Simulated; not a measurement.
A starting guess for HfScTaN₃:

```
CELL_PARAMETERS angstrom
      3.20000     0.00000     0.00000
     -1.60000     2.77128     0.00000
      0.00000     0.00000     7.86000
ATOMIC_POSITIONS crystal
  Hf 0.00000 0.00000 0.00000
  Sc 0.33333 0.66667 0.33333
  Ta 0.66667 0.33333 0.66667
  N  0.66667 0.33333 0.16667
  N  0.00000 0.00000 0.50000
  N  0.33333 0.66667 0.83333
```

Task: What pressure and largest force component does plane-wave PAW PBE find here?

Result: -8.3 GPa and 0.66 eV/Å.

Task: Cell and atoms are relaxed under the start's symmetry. What changes?

Result: The volume shrinks by 3.1 % and the energy changes by -16 meV/atom; space group P3m1. Structure at the end of this first relaxation, on a coarse k-mesh:
```
CELL_PARAMETERS angstrom
      3.17266     0.00000     0.00000
     -1.58633     2.74761     0.00000
      0.00000     0.00000     7.74852
ATOMIC_POSITIONS crystal
  Hf 0.00000 0.00000 0.99597
  Sc 0.33333 0.66667 0.33837
  Ta 0.66667 0.33333 0.66716
  N  0.66667 0.33333 0.16415
  N  0.00000 0.00000 0.50515
  N  0.33333 0.66667 0.82921
```

The start of the workflow was typed in or built on a structure type; neither database checked (COD, Materials Project) lists it. Its standing as an ambient phase is unchecked. The PBE relaxation kept the symmetry of its start; whether a distortion lowers the energy is not shown. No spin polarisation was allowed. Spin–orbit coupling is left out wherever it is not named.

Potentials: the earlier of the program's two PAW sets.
